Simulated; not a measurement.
**Data sheet: TaAs (DFT)**

TaAs:
```cif
data_As2Ta2
_chemical_formula_sum 'Ta2 As2'
_space_group_name_H-M_alt 'P 1'
_space_group_IT_number 1
_cell_length_a 6.27904
_cell_length_b 6.27904
_cell_length_c 6.27904
_cell_angle_alpha 148.311
_cell_angle_beta 148.311
_cell_angle_gamma 45.426
loop_
_space_group_symop_operation_xyz
  'x, y, z'
loop_
_atom_site_label
_atom_site_type_symbol
_atom_site_fract_x
_atom_site_fract_y
_atom_site_fract_z
_atom_site_occupancy
Ta1 Ta 0.75030 0.25030 0.50000 1
Ta2 Ta 0.00030 0.00030 0.00000 1
As1 As 0.33230 0.83230 0.50000 1
As2 As 0.58230 0.58230 0.00000 1
```

Space group I4_1md (No. 109); conventional cell a = 3.4287 Å, b = 3.4287 Å, c = 11.5842 Å, α = 90.00°, β = 90.00°, γ = 90.00°.

Method: the unnamed program at the PBEsol level (PAW). The cell and atoms are relaxed at this level. Other levels are named where they apply.

### Cell and energy

- Volume per atom: 17.02 Å³
- Density: 12.48 g/cm³
- Formation energy from the elements (no fitted shifts): -0.61 eV/atom

### Electronic structure

- Electronic character = no gap, with almost no states at the Fermi level (zero-gap or semimetallic)
- Density of states at the Fermi level = 0.01 states/eV per atom (mean over ±0.08 eV)

### Mechanics

- Bulk modulus (Birch–Murnaghan fit): 1890 kbar
- Pressure derivative B′: 4.3

### Phonons

Highest zone-centre frequency: 262 cm⁻¹
Zone-centre stability: no imaginary mode at Γ

The PBEsol relaxation kept the symmetry of its start. No spin polarisation was allowed. A small band overlap can be real or an error of a semilocal functional. As this level gives no gap, phonon frequencies hold no LO–TO term and depend on the k-mesh and smearing (Fermi–Dirac, 0.1 eV here). The references are the lowest solids computed at this level, not always the standard phases. Scalar-relativistic: spin–orbit coupling is off unless named, which matters more the heavier the elements.

Potentials: the earlier of the program's two PAW sets. The files were generated under PBE; for other functionals the program regenerates the frozen cores, and for LDA and PBEsol the local potential too.
